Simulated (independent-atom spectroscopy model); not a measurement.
# Microprobe k-ratios of TlI₃

Material: TlI₃, density 5.829 g/cm³ (from a DFT-relaxed cell). Simulated microprobe data: single-scattering Monte Carlo (8000 tracks, Dirac elastic cross sections, Joy-Luo stopping), k-ratios against notional pure-element standards, absorption on the way out, no fluorescence or Coster-Kronig feeding. H to Be give no line.

Input settings:

```yaml
task: "epma"
elements: ["Tl", "I"]
counts: [1, 3]
density: 5.829   # g/cm^3
beam_energy: 10.0   # keV
take_off_angle: 40   # deg
```

Beam 10 keV at normal incidence, take-off angle 40°.

| line | mass share (%) | k-ratio | k / mass fraction | escaping fraction | mean depth (nm) |
| --- | --- | --- | --- | --- | --- |
| Tl Mα | 34.9 | 0.308 | 0.88 | 0.84 | 150 |
| I Lα | 65.1 | 0.650 | 1.00 | 0.92 | 130 |

Run: 0.35 s of CPU time on 1 thread of Intel(R) Xeon(R) Processor @ 2.60GHz (shared host), peak memory 0.87 GiB. The time includes the standards where they had not yet been cached.
